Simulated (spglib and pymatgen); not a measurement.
## Rb₂TiCl₆ in Fm-3m

Space group Fm-3m (No. 225); a = b = c = 9.993 Å, α = β = γ = 90.00°

| atom | site | symmetry | x | y | z |
|---|---|---|---|---|---|
| Rb | 8c | -43m | 0.2500 | 0.2500 | 0.2500 |
| Ti | 4a | m-3m | 0.0000 | 0.0000 | 0.0000 |
| Cl | 24e | 4m.m | 0.0000 | 0.0000 | 0.2353 |

**Question.** How many optical modes are there at Γ, of which symmetry, and which show in IR and Raman spectra?

**Answer.** Point group m-3m, 9 atoms in the primitive cell, 27 modes. Γ = A1g + Eg + T1g + 2T2g + 4T1u + T2u. Acoustic: T1u. IR active: 3T1u. Raman active: A1g + Eg + 2T2g. Silent: T1g + T2u. (Labels as in phonopy's character tables, standard setting.)

Coordinates from mp-27827 of the Materials Project (computed, not measured). Analysis: spglib and pymatgen, 0.01 Å.
